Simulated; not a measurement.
Which starts lead to the lowest MnSiO cell?

Theory: DFT PBE, scalar-relativistic, plane waves, PAW. The screen uses 420 eV, coarse Γ-centred meshes (up to 0.6 Å⁻¹ on the start cell), Gaussian smearing of 0.2 eV, tolerances of 0.08 eV/Å and 0.8 GPa and 16 steps at most, with the symmetry of each start kept. Magnetic atoms start with parallel moments. Energies are free energies per atom, good to about 0.1 eV/atom between metallic cells, end volumes are rough, and groups of ends are read at 0.1 Å.

The candidates are structure types from databases with the species swapped and random cells on Wyckoff sites, with guessed sizes. Not shown: 2 further candidates, unfinished, in doubt or set aside.

```csv
#,made from,sites,V start (Å³/atom)
1,random sites (Cmmm),Mn 4j; Si 4i; O 4l,13.4
2,random sites (P4/mmm),Mn 1c; Si 1b; O 1a,14.9
3,random sites (P4mm),Mn 1b; Si 1a; O 1a,14.1
4,VOF cell (Cmmm),"Mn 2a, 2c; Si 4j; O 4g",12.5
5,CaCuSi cell (P-6m2),Mn 1b; Si 1f; O 1c,14.3
6,GdTlZn cell (P-3m1),"Mn 2d; Si 2d; O 1b, 1a",11.6
7,CeAgGe cell (P6_3mc),Mn 2b; Si 2b; O 2a,12.1
8,random sites (C2/m),Mn 2a; Si 2b; O 2d,13.4
9,HoAlGa cell (P-6m2),Mn 1e; Si 1d; O 1b,12.6
10,YbCuBi cell (P6_3mc),Mn 2b; Si 2a; O 2b,13.0
11,random sites (R3m),Mn 3a; Si 3a; O 3a,13.7
12,random sites (Cmmm),Mn 2c; Si 2a; O 2d,12.1
13,random sites (P6_3/mmc),Mn 2b; Si 2a; O 2d,12.8
14,random sites (P6/mmm),"Mn 2e; Si 2d; O 1a, 1b",12.7
15,KCuSe cell (P6_3/mmc),Mn 2c; Si 2a; O 2d,11.6
16,BaInGe cell (P3m1),Mn 1a; Si 1c; O 1b,14.8
17,PrCuGe cell (P-6m2),Mn 1b; Si 1d; O 1e,12.8
18,random sites (P2_1/m),Mn 2a; Si 2b; O 2e,12.5
19,random sites (Pmmn),Mn 2a; Si 2b; O 2b,14.9
20,random sites (P4/mmm),Mn 1b; Si 1d; O 1a,13.8
21,random sites (P6/mmm),Mn 2c; Si 2d; O 2e,12.4
22,random sites (P4/nmm),Mn 2c; Si 2b; O 2c,13.6
23,random sites (P6_3mc),Mn 2a; Si 2b; O 2b,14.0
24,random sites (Immm),Mn 2d; Si 2b; O 2a,12.0
25,TaMoN cell (P4/nmm),Mn 2c; Si 2c; O 2c,10.4
```

Question: Rank the ends, and say which starts fall together.

Answer: The lowest end, though stopped early, has space group Pmmn (No. 59) and 11.9 Å³/atom; only candidate 19 reaches it. The lowest start before relaxing, candidate 25, ends 0.29 eV/atom higher, so unrelaxed energies would have misled. 1 other end lies within 0.1 eV/atom of it, so the top isn't resolved yet.

| # | E start (eV/atom) | E end (eV/atom) | end group | V end (Å³/atom) | finished | same end as |
| --- | --- | --- | --- | --- | --- | --- |
| 19 | 1.43 | 0.00 | Pmmn | 11.9 | stopped early | - |
| 3 | 0.48 | 0.01 | P4mm | 11.2 | yes | - |
| 23 | 1.04 | 0.20 | P6_3mc | 12.7 | stopped early | - |
| 25 | 0.45 | 0.29 | P4/nmm | 11.6 | yes | - |
| 4 | 0.79 | 0.29 | Cmmm | 13.1 | yes | - |
| 8 | 1.81 | 0.44 | C2/m | 13.2 | stopped early | - |
| 20 | 1.32 | 0.49 | P4/mmm | 13.7 | yes | - |
| 24 | 1.20 | 0.50 | Immm | 13.6 | yes | - |
| 22 | 0.81 | 0.50 | P4/mmm | 13.7 | yes | 20 |
| 11 | 0.88 | 0.50 | R3m | 11.4 | stopped early | - |
| 1 | 1.74 | 0.51 | Cmmm | 12.0 | stopped early | - |
| 2 | 0.69 | 0.51 | P4/mmm | 13.6 | yes | - |
| 12 | 0.73 | 0.51 | P4/mmm | 13.5 | stopped early | 2 |
| 13 | 3.72 | 0.60 | P6_3/mmc | 13.5 | stopped early | - |
| 16 | 1.84 | 0.63 | P-6m2 | 11.1 | yes | - |
| 15 | 0.71 | 0.64 | P6_3/mmc | 13.8 | yes | - |
| 14 | 2.08 | 0.69 | P6/mmm | 19.3 | yes | - |
| 10 | 0.98 | 0.75 | P6_3mc | 12.1 | stopped early | - |
| 18 | 1.29 | 0.75 | P2_1/m | 16.8 | yes | - |
| 9 | 0.96 | 0.88 | P-6m2 | 10.8 | yes | - |
| 6 | 1.46 | 0.90 | P-3m1 | 11.3 | stopped early | - |
| 7 | 1.51 | 0.91 | P6_3mc | 13.4 | stopped early | - |
| 5 | 1.76 | 1.33 | P-6m2 | 11.8 | yes | - |
| 17 | 1.92 | 1.34 | P-6m2 | 11.9 | yes | 5 |
| 21 | 1.57 | 1.39 | P6/mmm | 11.8 | yes | - |

Energies count from the lowest end; groups are read at 0.1 Å. Cells stopped early, at the step cap or the time limit, are upper bounds. Ends are matched loosely, so a merged end can be a slightly distorted copy, and ends listed apart can be strained forms of one structure.

No Hubbard U is applied to the 3d shell of Mn. Other magnetic orders may lie lower. The runs shown took about 45 CPU minutes on Intel(R) Xeon(R) Processor @ 2.70GHz, a shared host. Some types were kept out of the candidates beforehand, so the set may lack a known form.
